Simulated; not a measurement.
ZnS in space group R3m (No. 160; Pearson symbol hR6), the unnamed program at the PBEsol level (PAW). The conduction-band minimum lies at Γ, with 1 equivalent valley. Second derivatives d²E/dk² of the lowest band at one valley (eV·Å²), along Cartesian directions:

| direction | d²E/dk² |
|---|---|
| [100] | 43.49 |
| [010] | 43.49 |
| [001] | 47.66 |
| [110] | 43.49 |
| [101] | 45.59 |
| [011] | 45.60 |

**Question.** Find the principal effective masses, the density-of-states mass and the conductivity mass.

**Answer.** Off-diagonal terms follow from H_xy = H[110] − (H_xx + H_yy)/2, and m*/mₑ = 7.620 eV·Å² over each eigenvalue: 0.16, 0.18, 0.18. One valley's DOS mass (m₁m₂m₃)^(1/3) = 0.17, conductivity mass 3/(Σ 1/mᵢ) = 0.17 mₑ.

**Question.** What effective density of states Nc follows at 300 K for parabolic valleys?

**Answer.** Nc = 2.509e19 × 1 × (0.17)^(3/2) ≈ 1.8e18 cm⁻³.

The first step of the workflow began from a Materials Project structure, measured or hypothetical; the Crystallography Open Database files this formula in space group No. 160, but the cells were not matched. It is not the phase usual at ambient conditions (space group No. 186, 216). The PBEsol relaxation kept the symmetry of its start; whether a distortion lowers the energy is not shown.

Potentials: the later of the program's two PAW sets.

Edges and masses are those of Kohn–Sham bands, whose gap is no quasiparticle gap.
